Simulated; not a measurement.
A run. Input:

Input:
```yaml
crystal:
  lattice:
    - [3.0363461205, 0.0, 0.0]
    - [-1.5181730603, 2.629552875, 0.0]
    - [0.0, 0.0, 40.0]
  periodic: [true, true, false]
  atoms:
    - { symbol: O, position: [0.0, 0.0, 0.4130651866] }
    - { symbol: Ti, position: [0.3333333333, 0.6666666667, 0.4357077004] }
    - { symbol: C, position: [0.6666666667, 0.3333333333, 0.4685944914] }
    - { symbol: Ti, position: [0.0, 0.0, 0.5] }
    - { symbol: C, position: [0.3333333333, 0.6666666667, 0.5314055086] }
    - { symbol: Ti, position: [0.6666666667, 0.3333333333, 0.5642922996] }
    - { symbol: O, position: [0.0, 0.0, 0.5869348134] }
kpoints:
  mp_grid: { grid: [24, 24, 1] }
hamiltonian:
  xc: pbe
  pseudopotentials: { kind: paw }
scf:
  occupations: { method: fermi_dirac, width: 0.1 }
phonons:
  method: dfpt
  response_accuracy: low
  eigenvectors: true
  rigid_motions: translations
```

Output (shortened):

```
Pseudopotential: O, paw, valence charge 6
Pseudopotential: Ti, paw, valence charge 12
Pseudopotential: C, paw, valence charge 4
Functional definition: PBE
Crystal: 7 atoms, lattice volume = 319.369 Å³
Basis set: ecut = 420 eV, 6193 PW (Γ), exchange–correlation on 48×48×540 points (8 copies of the dense FFT grid, shifted against one another)
Bands: 35, of which v1, the nominal top of the filled ones, is band 28 counted from 1 (27 counted from 0)
Symmetry: 12 space group operations
k-points: 157 of 576 (irreducible under 2 space group operations, time reversal used)
SCF iter   1: F=—  HF=-9142.651534 eV  |F-HF|=—  |Δ(HF+E_count)|=         —  Δρ=4.07e-3  dr2=2.24e-1  ethr=1.77e-3  ⟨swp⟩=9.5  Hψ=33447  notcnv=0
preconditioner: auto → LDOS
SCF iter   2: F=—  HF=-9142.669748 eV  |F-HF|=—  |Δ(HF+E_count)|=   1.82e-2  Δρ=5.52e-3  dr2=4.00e-1  ethr=4.00e-4  ⟨swp⟩=3.5  Hψ=11503  notcnv=0
SCF iter   3: F=—  HF=-9142.632100 eV  |F-HF|=—  |Δ(HF+E_count)|=   3.76e-2  Δρ=9.65e-4  dr2=1.22e-2  ethr=4.00e-4  ⟨swp⟩=2.8  Hψ=8399  notcnv=0
SCF iter   4: F=—  HF=-9142.632454 eV  |F-HF|=—  |Δ(HF+E_count)|=   3.53e-4  Δρ=3.30e-4  dr2=4.65e-4  ethr=2.19e-5  ⟨swp⟩=3.3  Hψ=11033  notcnv=0
SCF iter   5: F=—  HF=-9142.632495 eV  |F-HF|=—  |Δ(HF+E_count)|=   4.17e-5  Δρ=2.71e-4  dr2=2.74e-4  ethr=8.31e-7  ⟨swp⟩=3.4  Hψ=12681  notcnv=0
SCF iter   6: F=—  HF=-9142.632445 eV  |F-HF|=—  |Δ(HF+E_count)|=   5.04e-5  Δρ=4.26e-5  dr2=5.95e-6  ethr=4.89e-7  ⟨swp⟩=2.8  Hψ=9114  notcnv=0
SCF iter   7: F=—  HF=-9142.632449 eV  |F-HF|=—  |Δ(HF+E_count)|=   4.58e-6  Δρ=1.39e-5  dr2=4.10e-7  ethr=1.06e-8  ⟨swp⟩=3.3  Hψ=12792  notcnv=0
SCF iter   8: F=—  HF=-9142.632501 eV  |F-HF|=—  |Δ(HF+E_count)|=   5.11e-5  Δρ=2.90e-6  dr2=1.37e-8  ethr=7.31e-10  ⟨swp⟩=3.8  Hψ=13822  notcnv=0
SCF iter  11: F=-9142.632501 eV  HF=-9142.632501 eV  |F-HF|=1.75e-10  |Δ(HF+E_count)|=   1.11e-9  Δρ=5.91e-8  dr2=7.06e-12  ethr=1.00e-12  ⟨swp⟩=11.9  Hψ=45165  notcnv=0
SCF 1 converged in 11 iterations: F = -9142.632501 eV  dr2 = 7.06e-12
DFPT response loops at Γ: preconditioner auto → none (partly filled bands, converged f_vac=0.756); β = 0.50; Broyden in place of MSR1
SCF converged after 11 iterations
Free energy (F): -9142.632501 eV
Harris-Foulkes:  -9142.632501 eV  (|F-HF|=1.75e-10)
Internal energy: -9142.601115 eV  (E = F + TS)
E sigma→0 (E₀):  -9142.616808 eV
Entropy (-TS):   -0.031386 eV (-4.484 meV/atom)
Fermi energy:    -5.920750 eV
--- Per-component energies (eV) ---
  E_band       = -1477.036883
  E_kinetic    = 1346.463008
  E_local      = -259519.605840  (includes V_loc(G=0)·N_el)
  E_nonlocal   = 162.603660
  E_hartree    = 128900.488611
  E_xc         = -540.650256
  E_vxc        = -679.415309  (∫ρ·V_xc dr)
  E_paw        = -3651.218162  (= ΣΔE_a)
  E_vpaw       = -588.064807  (= ΣTr[D̂ρ^β])
  E_aug_tail   = 0.005388  (compensation charges beyond the density's cutoff)
  E_ewald      = 124159.312476
  E_smearing   = -0.031386  (= −TS)
  E_closure    =  0.000000  (closes the sum)
  Σ components = -9142.632501   (vs F -9142.632501, Δ=0.00e0)
  [band-id]    e_kinetic+e_local+e_nonlocal+2·e_hartree+e_vxc+e_vpaw+e_augmentation_tail = -1477.036679   (vs E_band -1477.036883, Δ=2.04e-4)
--- Band table (eV; the first three rows and the last of 157) ---
  k-point 0: bands = ["-63.4428", "-63.4423", "-62.5836", "-39.7394", "-39.7132", "-39.5050", "-39.5050", "-39.5048", "-39.5048", "-38.8769", "-38.6626", "-38.6626", "-24.6278", "-24.6225", "-17.7322", "-16.0877", "-11.6995", "-10.7504", "-10.6859", …
  k-point 1: bands = ["-63.4418", "-63.4413", "-62.5827", "-39.7374", "-39.7119", "-39.5133", "-39.5131", "-39.5066", "-39.5064", "-38.8757", "-38.6695", "-38.6641", "-24.6181", "-24.6130", "-17.7065", "-16.0860", "-11.6759", "-10.7924", "-10.6732", …
  k-point 2: bands = ["-63.4389", "-63.4385", "-62.5800", "-39.7318", "-39.7082", "-39.5381", "-39.5367", "-39.5115", "-39.5113", "-38.8723", "-38.6899", "-38.6686", "-24.5900", "-24.5855", "-17.6303", "-16.0799", "-11.6082", "-10.8461", "-10.7580", …
  k-point 156: bands = ["-63.3847", "-63.3847", "-62.5301", "-39.8971", "-39.8921", "-39.6934", "-39.6925", "-39.6195", "-39.6186", "-38.9804", "-38.8320", "-38.8142", "-24.1538", "-24.1537", "-15.6882", "-15.6189", "-11.2247", "-11.2076", "-10.7347", …
--- Phonons (Γ-DFPT): 8 representative perturbations + reference, on 157 of 576 k-points (Σ response iterations 37) ---
  ASR residual: 8.126e-4 → 0.000e0 eV/Å²; symmetrization residual: 1.747e-4 eV/Å²
  ASR residual per site (eV/Å²): 1.33e-4 8.13e-4 8.32e-5 5.10e-4 8.32e-5 8.13e-4 1.33e-4
  Γ frequencies (cm⁻¹): 0.00 0.00 0.00 106.65 106.65 184.22 184.22 198.43 314.26 314.26 336.57 336.57 359.49 490.32 490.32 530.52 530.52 575.81 578.59 678.98 734.28
  non-analytic LO–TO correction: not included (Born effective charges unavailable; polar crystals: no LO–TO splitting at Γ)
```

Cost: around 20 core-minutes (rough) on shared cores.

Space group P-3m1 (M3X2T2 MXene-type). The layer was typed in or built on a layer type; whether it exists free-standing was not checked. The PBE relaxation kept the symmetry of its start; whether a distortion lowers the energy is not shown. No spin polarisation was allowed. Without spin polarisation and U, an open-shell compound can come out a false metal. As this level gives no gap, phonon frequencies hold no LO–TO term and depend on the k-mesh and smearing (Fermi–Dirac, 0.1 eV here).

Potentials: the later of the program's two PAW sets.

The program is a plane-wave DFT code.
